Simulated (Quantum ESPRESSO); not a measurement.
# Quadrupole interaction in KNaMg₂F₆

```
CELL_PARAMETERS angstrom
      0.00000     4.00755     4.00755
      4.00755     0.00000     4.00755
      4.00755     4.00755     0.00000
ATOMIC_POSITIONS crystal
  K  0.00000 0.00000 0.00000
  Na 0.50000 0.50000 0.50000
  Mg 0.25000 0.25000 0.25000
  Mg 0.75000 0.75000 0.75000
  F  0.50000 0.50000 0.00000
  F  0.00000 0.00000 0.50000
  F  0.00000 0.50000 0.50000
  F  0.50000 0.00000 0.00000
  F  0.50000 0.00000 0.50000
  F  0.00000 0.50000 0.00000
```
The geometry is a computed Materials Project entry, not a measured one. It is KNaMg2F6 in Fm-3m; whether this form has been observed was not checked. Stability against distortions was not tested.

Principal values are ordered |Vxx| ≤ |Vyy| ≤ |Vzz|, η = (Vxx − Vyy)/Vzz, and C_Q = eQVzz/h is given by its size. Cores are frozen. Against all-electron runs on small test molecules, this scheme's |Vzz| missed by −6 to +4 % (−29 % in KF) on F.

Quadrupole moments taken as inputs (sizes, barn, from the tables of PySCF and pymatgen): ³⁹K 0.0585, ²³Na 0.104, ²⁵Mg 0.199.

Problem. What do the calculations give at each independent site (field gradients by the PAW reconstruction of the field gradient on a scalar-relativistic PBE ground state (a modified build of Quantum ESPRESSO, JTH datasets), 30 Ha, k-mesh 5×5×5 through Γ)?

Solution. 
```json
[
 {"site": "K (atom 1)", "site symmetry": "m-3m", "Vzz (10²¹ V/m²)": "0", "η_Q": "–", "∣C_Q∣ (MHz)": "0 (³⁹K)"},
 {"site": "Na (atom 2)", "site symmetry": "m-3m", "Vzz (10²¹ V/m²)": "0", "η_Q": "–", "∣C_Q∣ (MHz)": "0 (²³Na)"},
 {"site": "Mg (atoms 3, 4)", "site symmetry": "-43m", "Vzz (10²¹ V/m²)": "0", "η_Q": "–", "∣C_Q∣ (MHz)": "0 (²⁵Mg)"},
 {"site": "F (atoms 5, 6, 7, 8, 9, 10)", "site symmetry": "mmm", "Vzz (10²¹ V/m²)": "4.22", "η_Q": "0.34", "∣C_Q∣ (MHz)": "–"}
]
```
